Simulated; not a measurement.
MoN:
```
MoN
1.0
    2.87129     0.00000     0.00000
   -1.43565     2.48661     0.00000
    0.00000     0.00000     2.85103
Mo N
1 1
Direct
  0.00000   0.00000   0.00000
  0.66667   0.33333   0.50000
```

This is the PBE-relaxed structure.

**Question.** All from the unnamed program at the PBE level (PAW), unless another level is named. Predict the electronic character.

**Answer.** metallic (no gap).

**Question.** Next, the formation energy from the elements (no fitted shifts)?

**Answer.** -0.29 eV/atom.

**Question.** Give the density of states at the Fermi level.

**Answer.** 0.56 states/eV per atom (mean over ±0.08 eV).

Space group P-6m2. A made-up cell: these elements were put on the sites of a structure type; the Crystallography Open Database copy checked does not list it. COD files the formula under space group No. 186, so this cell is another polymorph or a model. Its standing as an ambient phase is unchecked. The PBE relaxation kept the symmetry of its start; its stability against distortions is not shown here. No spin polarisation was allowed. The volume moved by 18 % from the start of the relaxation. With an odd number of electrons in the cell and no spin polarisation, the count alone makes it a metal. The references are the lowest solids computed at this level, not always the standard phases (solids in place of the gases). Spin–orbit coupling is left out wherever it is not named.

Potentials: the later of the program's two PAW sets.
